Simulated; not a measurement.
Ba$_{2}$HfO$_{4}$ in space group I4/mmm (No. 139; Ba on 4e, Hf on 2a, O on 4c, O on 4e), PBEsol (plane waves, PAW). The conduction-band minimum lies at M, with 1 equivalent valley. Second derivatives d²E/dk² of the lowest band at one valley (eV·Å²), along Cartesian directions:

| direction | d²E/dk² |
|---|---|
| [100] | 16.31 |
| [010] | 16.31 |
| [001] | 10.72 |
| [110] | 16.31 |
| [101] | 13.51 |
| [011] | 13.51 |

**Question.** Find the principal effective masses, the density-of-states mass and the conductivity mass.

**Answer.** Off-diagonal terms follow from H_xy = H[110] − (H_xx + H_yy)/2, and m*/mₑ = 7.620 eV·Å² over each eigenvalue: 0.47, 0.47, 0.71. One valley's DOS mass (m₁m₂m₃)^(1/3) = 0.54, conductivity mass 3/(Σ 1/mᵢ) = 0.53 mₑ.

**Question.** What effective density of states Nc follows at 300 K for parabolic valleys?

**Answer.** Nc = 2.509e19 × 1 × (0.54)^(3/2) ≈ 1.0e19 cm⁻³.

The workflow started from a Materials Project entry (that database holds measured and hypothetical structures alike); the Crystallography Open Database copy checked does not list it. Whether it is the stable phase at ambient conditions was not checked. The PBEsol relaxation kept the symmetry of its start; whether a distortion lowers the energy is not shown. The run is not spin-polarised. Spin–orbit coupling is left out wherever it is not named.

Potentials: the later of the program's two PAW sets.

Edges and masses are those of Kohn–Sham bands, whose gap is no quasiparticle gap.
